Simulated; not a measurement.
With DFT-r²SCAN with PAW potentials, Co5Ge7 in the tetragonal phase (I4mm; Pearson symbol tI24) relaxes to a = 7.541 Å, c = 5.742 Å. Against the elements it lies at -0.054 eV/atom, with no fitted shifts.

Electronic character: metallic (no gap). The magnetic state found is non-magnetic (starting moments vanished).

Bader charges are Ge +0.12 to +0.21, Co -0.32 to -0.24 e.

The start of the workflow was typed in or built on a structure type; neither database checked (COD, Materials Project) lists it. Its standing as an ambient phase is unchecked. The r²SCAN relaxation kept the symmetry of its start; its stability against distortions is not shown here. The workflow began spin-polarised and lost its moments. The references are the lowest solids computed at this level, not always the standard phases. Scalar-relativistic: spin–orbit coupling is off unless named, which matters more the heavier the elements.

Potentials: the earlier of the program's two PAW sets. The files were generated under PBE; for other functionals the program regenerates the frozen cores, and for LDA and PBEsol the local potential too.
